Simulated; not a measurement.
ZnSnO3 in space group R3c (No. 161; Zn on 6a, Sn on 6a, O on 18b) at seven volumes, the unnamed program at the r²SCAN level (PAW), shape and atoms relaxed at each. One row is withheld.

| V (Å³/atom) | P (GPa) | gap on the k-mesh (eV) |
|---|---|---|
| 10.229 | 22.15 | 2.61 |
| 10.566 | ? | ? |
| 10.904 | 6.27 | 2.21 |
| 11.241 | 0.00 | 2.00 |
| 11.578 | -5.35 | 1.79 |
| 11.915 | -9.86 | 1.59 |
| 12.253 | -13.58 | 1.39 |

**Question.** Fit the shown pressures and predict the withheld one.

**Answer.** P = (3/2)B₀(x^(7/2) − x^(5/2))[1 + (3/4)(B′ − 4)(x − 1)] with x = (V₀/V)^(2/3). Least squares on the six rows gives V₀ = 11.240 Å³/atom, B₀ = 191 GPa, B′ = 4.39. At V = 10.566, x = 1.0421 and P = 13.53 GPa. The run itself gave 13.61 GPa.

**Question.** Do the same for the gap.

**Answer.** A parabola in y = ln(V/V₀) gives E_g = 2.00 + (-6.8)y + (-3)y² eV; at y = -0.0618 that is 2.41 eV. The run gave 2.41 eV.

The r²SCAN relaxation kept the symmetry of its start. Spin–orbit coupling is left out wherever it is not named.

Potentials: the later of the program's two PAW sets.
